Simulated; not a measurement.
MgS:
```yaml
crystal:
  lattice:
    - [0.00000, 2.59073, 2.59073]
    - [2.59073, 0.00000, 2.59073]
    - [2.59073, 2.59073, 0.00000]
  atoms:
    - { symbol: Mg, position: [0.00000, 0.00000, 0.00000] }
    - { symbol: S, position: [0.50000, 0.50000, 0.50000] }
```

Relaxed with PBEsol. Special points in fractions of this cell's reciprocal vectors: Γ (0.000, 0.000, 0.000); X (0.500, 0.000, 0.500); U (0.625, 0.250, 0.625); K (0.375, 0.375, 0.750); L (0.500, 0.500, 0.500); W (0.500, 0.250, 0.750).

Question: List the band energies nearest the valence-band maximum at these points for plane-wave PAW PBEsol.

Answer: In eV from the valence-band maximum; about four levels below and three above (degenerate sets whole), none deeper than 8.9 eV; points with the same levels are listed once.

| k | below | above |
|---|---|---|
| Γ | 0.00 0.00 0.00 | 3.69 7.80 7.80 7.80 |
| X | -4.31 -1.73 -1.73 | 2.73 4.19 11.99 |
| U | -3.81 -3.28 -1.40 | 3.83 6.60 9.65 |
| L | -4.95 -0.61 -0.61 | 4.41 6.81 6.81 |
| W | -3.33 -3.33 -2.42 | 5.25 7.83 7.83 |

Space group Fm-3m (rock salt). The cell was relaxed with PBEsol under the symmetry of its start; phonons on a q-mesh show no instability.

Potentials: the earlier of the program's two PAW sets. The files were generated under PBE; for other functionals the program regenerates the frozen cores, and for LDA and PBEsol the local potential too.
